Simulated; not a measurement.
Input file for the program:

Input:
```yaml
crystal:
  lattice:
    - [3.0475531036, 0.0, 0.0]
    - [-1.5237765518, 2.6392584071, 0.0]
    - [0.0, 0.0, 13.14887]
  atoms:
    - { symbol: Ge, position: [0.6666666667, 0.3333333333, 0.25] }
    - { symbol: Ge, position: [0.3333333333, 0.6666666667, 0.75] }
    - { symbol: Mo, position: [0.6666666667, 0.3333333333, 0.91065] }
    - { symbol: Mo, position: [0.3333333333, 0.6666666667, 0.08935] }
    - { symbol: Mo, position: [0.3333333333, 0.6666666667, 0.41065] }
    - { symbol: Mo, position: [0.6666666667, 0.3333333333, 0.58935] }
    - { symbol: C, position: [0.0, 0.0, 0.0] }
    - { symbol: C, position: [0.0, 0.0, 0.5] }
kpoints:
  mp_grid: { grid: [9, 9, 2] }
basis: { xc_grid: 2 }
hamiltonian:
  xc: pbe
  pseudopotentials: { paw: { folder: ./paw }, kind: paw }
scf:
  occupations: { method: gaussian, width: 0.05 }
relax:
  f_tol: 0.02
  max_steps: 150
  cell: {}
output: { eigenvalues: true }
```

Output (shortened):

```
Pseudopotential: Ge, paw, valence charge 14
Pseudopotential: Mo, paw, valence charge 14
Pseudopotential: C, paw, valence charge 4
Functional definition: PBE
Crystal: 8 atoms, lattice volume = 105.760 Å³
Basis set: ecut = 420 eV, 2059 PW (Γ), exchange–correlation on 48×48×180 points (8 copies of the dense FFT grid, shifted against one another)
Bands: 56, of which v1, the nominal top of the filled ones, is band 46 counted from 1 (45 counted from 0)
Symmetry: 24 space group operations
Space group: P63/mmc (ITA 194), of the structure as read, at distance tolerance 4.7e-5 Å
k-points: 24 of 162
SCF 1 converged in 9 iterations: F = -28916.628252 eV  dr2 = 1.75e-8
relax step   1: F+E_penalty+E_count = -28916.62825175 eV  Δ(F+E_penalty+E_count) = +0.000e0 eV  max|allowed force component| = 1.227e-1 eV/Å  Δτ_max = 0.0000 Å  P = +2.913 GPa  Ω = 105.760 Å³  (9 SCF iters, dr2 threshold 1.00e-7 eV, accepted)
Crystal: 8 atoms, lattice volume = 108.179 Å³
Basis set: ecut = 420 eV, 2093 PW (Γ), exchange–correlation on 48×48×180 points (8 copies of the dense FFT grid, shifted against one another)
SCF 2 converged in 6 iterations: F = -28916.758502 eV  dr2 = 7.88e-7
relax step   2: F+E_penalty+E_count = -28916.75850214 eV  Δ(F+E_penalty+E_count) = -1.303e-1 eV  max|allowed force component| = 2.009e-1 eV/Å  Δτ_max = 0.0080 Å  P = -1.200 GPa  Ω = 108.179 Å³  energy of the carried Pulay correction = -1.445e-3 eV  (6 SCF …
Crystal: 8 atoms, lattice volume = 106.937 Å³
SCF 3 converged in 6 iterations: F = -28916.781791 eV  dr2 = 8.92e-9
relax step   3: F+E_penalty+E_count = -28916.78179112 eV  Δ(F+E_penalty+E_count) = -2.329e-2 eV  max|allowed force component| = 4.196e-2 eV/Å  Δτ_max = 0.0137 Å  P = +0.489 GPa  Ω = 106.937 Å³  energy of the carried Pulay correction = -7.075e-4 eV  (6 SCF …
Crystal: 8 atoms, lattice volume = 107.248 Å³
SCF 4 converged in 6 iterations: F = -28916.782523 eV  dr2 = 1.22e-8
relax step   4: F+E_penalty+E_count = -28916.78252315 eV  Δ(F+E_penalty+E_count) = -7.320e-4 eV  max|allowed force component| = 8.042e-3 eV/Å  Δτ_max = 0.0031 Å  P = -0.078 GPa  Ω = 107.248 Å³  energy of the carried Pulay correction = -8.928e-4 eV  (6 SCF …
Crystal: 8 atoms, lattice volume = 107.210 Å³
SCF 5 converged in 6 iterations: F = -28916.782625 eV  dr2 = 3.57e-10
relax step   5: F+E_penalty+E_count = -28916.78262530 eV  Δ(F+E_penalty+E_count) = -1.022e-4 eV  max|allowed force component| = 6.489e-4 eV/Å  Δτ_max = 0.0004 Å  P = -0.005 GPa  Ω = 107.210 Å³  energy of the carried Pulay correction = -8.703e-4 eV  (6 SCF …
Crystal: 8 atoms, lattice volume = 107.210 Å³
SCF 6 converged in 6 iterations: F = -28916.784627 eV  dr2 = 8.02e-12
relax step   6: F+E_penalty+E_count = -28916.78462661 eV  Δ(F+E_penalty+E_count) = -2.001e-3 eV  max|allowed force component| = 5.542e-4 eV/Å  Δτ_max = 0.0000 Å  P = +0.013 GPa  Ω = 107.210 Å³  stress off target by 3.39e-2 GPa  SCF on the basis re-selected at …
SCF converged after 6 iterations
Free energy (F): -28916.784627 eV
Harris-Foulkes:  -28916.784627 eV  (|F-HF|=1.09e-11)
Internal energy: -28916.781927 eV  (E = F + TS)
E sigma→0 (E₀):  -28916.783277 eV
Entropy (-TS):   -0.002700 eV (-0.337 meV/atom)
Fermi energy:    18.069615 eV
--- Per-component energies (eV) ---
  E_band       = -381.891522
  E_kinetic    = 2050.385460
  E_local      = -6997.154249  (includes V_loc(G=0)·N_el)
  E_nonlocal   = 1076.789392
  E_hartree    = 2925.515891
  E_xc         = -944.584505
  E_vxc        = -1128.431346  (∫ρ·V_xc dr)
  E_paw        = -17072.829136  (= ΣΔE_a)
  E_vpaw       = -1234.512793  (= ΣTr[D̂ρ^β])
  E_aug_tail   = 0.000240  (compensation charges beyond the density's cutoff)
  E_ewald      = -9954.905021
  E_smearing   = -0.002700  (= −TS)
  E_closure    = 0.000000  (closes the sum)
  Σ components = -28916.784627   (vs F -28916.784627, Δ=0.00e0)
--- Forces (eV/Å), atoms counted from 1 ---
  atom   1  Ge     0.00000000     0.00000000     0.00000000
  atom   2  Ge     0.00000000     0.00000000     0.00000000
  atom   3  Mo     0.00000000     0.00000000    -0.00055422
  atom   4  Mo     0.00000000     0.00000000     0.00055422
  atom   5  Mo     0.00000000     0.00000000    -0.00055422
  atom   6  Mo     0.00000000     0.00000000     0.00055422
  atom   7  C      0.00000000     0.00000000     0.00000000
  atom   8  C      0.00000000     0.00000000     0.00000000
  max |Σ_I F_I| component: 1.30e-16 eV/Å
--- Stress (GPa, compression-positive) ---
        0.033948       0.000000       0.000000
        0.000000       0.033948       0.000000
        0.000000       0.000000      -0.028531
  P = ⅓ Tr σ = 0.0131 GPa (0.131 kbar)
--- Band table (eV; the first three rows and the last of 24) ---
  k-point 0: bands = ["-43.5061", "-43.5057", "-43.4134", "-43.4130", "-17.9255", "-17.9125", "-17.4196", "-17.4196", "-17.4193", "-17.4193", "-17.3715", "-17.3570", "-17.3349", "-17.3349", "-17.3345", "-17.3345", "-6.6482", "-6.6482", "-6.6481", "-6.6481", …
  k-point 1: bands = ["-43.5059", "-43.5059", "-43.4132", "-43.4132", "-17.9191", "-17.9191", "-17.4195", "-17.4195", "-17.4195", "-17.4195", "-17.3641", "-17.3641", "-17.3347", "-17.3347", "-17.3347", "-17.3347", "-6.6482", "-6.6482", "-6.6482", "-6.6482", …
  k-point 2: bands = ["-43.4981", "-43.4978", "-43.4103", "-43.4099", "-17.9112", "-17.8993", "-17.4975", "-17.4941", "-17.4400", "-17.4397", "-17.3794", "-17.3777", "-17.3526", "-17.3421", "-17.3391", "-17.3388", "-6.6492", "-6.6492", "-6.6411", "-6.6410", …
  k-point 23: bands = ["-43.4062", "-43.4062", "-43.4059", "-43.4059", "-17.8227", "-17.8227", "-17.8049", "-17.8049", "-17.8037", "-17.8037", "-17.5832", "-17.5832", "-17.4272", "-17.4272", "-17.4229", "-17.4229", "-6.6195", "-6.6195", "-6.6178", "-6.6178", …
--- Relaxed structure (5 steps of the walk, 5 accepted, 1 SCFs on fresh bases) ---
  F+E_penalty+E_count = -28916.78462661 eV   max|allowed force component| = 5.542e-4 eV/Å   (the final SCF, on the basis selected at the relaxed cell)
  cell:  # Å, volume = 107.2103 Å³
    - [3.129192950551838, 0.0, 0.0]
    - [-1.564596475275919, 2.7099605885210747, 0.0]
    - [0.0, 0.0, 12.642735184133107]
  atoms:
    - { symbol: Ge, position: [0.6666666666666666, 0.3333333333333333, 0.25] }
    - { symbol: Ge, position: [0.3333333333333333, 0.6666666666666666, 0.75] }
    - { symbol: Mo, position: [0.6666666666666666, 0.3333333333333333, 0.9104145658652202] }
    - { symbol: Mo, position: [0.3333333333333333, 0.6666666666666666, 0.08958543413478004] }
    - { symbol: Mo, position: [0.3333333333333333, 0.6666666666666666, 0.41041456586521996] }
    - { symbol: Mo, position: [0.6666666666666666, 0.3333333333333333, 0.5895854341347802] }
    - { symbol: C, position: [0.0, 0.0, 0.0] }
    - { symbol: C, position: [0.0, 0.0, 0.5] }
```

Cost: roughly 90 core-seconds on shared cores.

Space group P6_3/mmc. The start of the workflow was typed in or built on a structure type; neither database checked (COD, Materials Project) lists it. Whether it is the stable phase at ambient conditions was not checked. Symmetry was held in the PBE relaxation; its stability against distortions is not shown here. The run is not spin-polarised. Scalar-relativistic: spin–orbit coupling is off unless named, which matters more the heavier the elements.

Potentials: the earlier of the program's two PAW sets.

The program is a plane-wave DFT code.
